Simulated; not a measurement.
Cu$_{3}$N (Fm-3m), relaxed with PBE (plane waves, PAW): a = b = c = 5.578 Å, α = β = γ = 90.00°.

```
Property              Result
--------------------  ------
ΔH_f (eV/atom)          0.98
B₀ by P(V) fit (GPa)     145
```

Question: The same phase is relaxed and computed with PBEsol in the same code. What are the cell and these values now?

Answer: a = b = c = 5.4786 Å, α = β = γ = 90.00°.

- ΔH_f (eV/atom): 0.93
- B₀ by P(V) fit (GPa): 172

Constructed cells (a structure type filled with these elements, in neither database checked): Cu3N, Fm-3m (N on 4a, Cu on 4b, Cu on 8c). Unstable at this level: Cu3N, Fm-3m (N on 4a, Cu on 4b, Cu on 8c) with PBEsol. All cells were relaxed under the symmetry of their starts (and spin orders); stability against distortions was not tested throughout. Rows with no word on spin ran without spin polarisation.

Potentials: the earlier of the program's two PAW sets. The files were generated under PBE; for other functionals the program regenerates the frozen cores, and for LDA and PBEsol the local potential too.

The program is a plane-wave DFT code.

Formation energies count from the lowest solids of the elements computed at the same level, not from gases.
